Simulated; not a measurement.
CaO (rock salt, Fm-3m) under volume change, PBEsol in a plane-wave PAW code, scaled uniformly.

| V (Å³/atom) | E − E(relaxed) (meV/atom) | P (GPa) | gap on the k-mesh (eV) |
|---|---|---|---|
| 12.323 | 46.8 | 13.39 | 3.47 |
| 12.730 | 19.6 | 8.18 | 3.50 |
| 13.136 | 4.6 | 3.76 | 3.53 |
| 13.542 | 0.0 | -0.01 | 3.54 |
| 13.948 | 4.2 | -3.20 | 3.56 |
| 14.355 | 15.8 | -5.93 | 3.57 |
| 14.761 | 33.9 | -8.25 | 3.57 |

Task: What does a third-order Birch–Murnaghan fit give for V₀, B₀ and B′?

Result: V₀ = 13.54 Å³/atom, B₀ = 115 GPa, B′ = 4.4.

Task: How does the gap respond to pressure near equilibrium?

Result: dE_g/d ln V ≈ 0.5 eV, so dE_g/dP = −(dE_g/d ln V)/B₀ ≈ -4.6 meV/GPa (for the gap sampled on this mesh).

The PBEsol relaxation kept the symmetry of its start.

Potentials: the later of the program's two PAW sets.
